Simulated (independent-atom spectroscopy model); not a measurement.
**YbH₂ClO₂: X-ray fluorescence**

Material: YbH₂ClO₂, density 5.868 g/cm³ (from a cell in the Crystallography Open Database). Simulated primary fluorescence of a thick homogeneous sample (Sherman equation, xraylib cascade cross sections); no secondary enhancement or detector response. Only a fixed set of main lines is modelled (Kα, Kβ; from Sc Lℓ, Lη, Lα, Lβ1-4,6,15, Lγ1-3; from Gd Mα and Mβ, which are rough), and Siegbahn partners within 80 eV are merged at their weighted mean. Lines under 1 keV or 0.3 % are left out.

Conditions: 17.479 keV photons, incidence 45°, take-off 45° from the surface.

| energy (keV) | assignment | relative intensity | depth (μm) |
| --- | --- | --- | --- |
| 1.522 | Yb Mα1,2 | 2.6 | 0.91 |
| 1.570 | Yb Mβ | 0.33 | 0.41 |
| 2.622 | Cl Kα1,2 | 0.37 | 0.69 |
| 6.545 | Yb Lℓ | 3.5 | 4.6 |
| 7.411 | Yb Lα1,2 | 100.0 | 5.9 |
| 7.580 | Yb Lη | 1.7 | 6.1 |
| 8.313 | Yb Lβ4 | 13.7 | 7.2 |
| 8.402 | Yb Lβ1 | 75.3 | 7.3 |
| 8.456 | Yb Lβ6 | 1.3 | 7.4 |
| 8.537 | Yb Lβ3 | 18.9 | 7.5 |
| 8.757 | Yb Lβ2,15 | 22.7 | 7.8 |
| 9.780 | Yb Lγ1 | 9.7 | 5.3 |
| 10.121 | Yb Lγ2,3 | 4.9 | 4.4 |

The depth is the 1/e sampling depth of each line in this geometry.

No peak is listed for H, O: its lines are not excited, lie outside the range or fall under the cut.
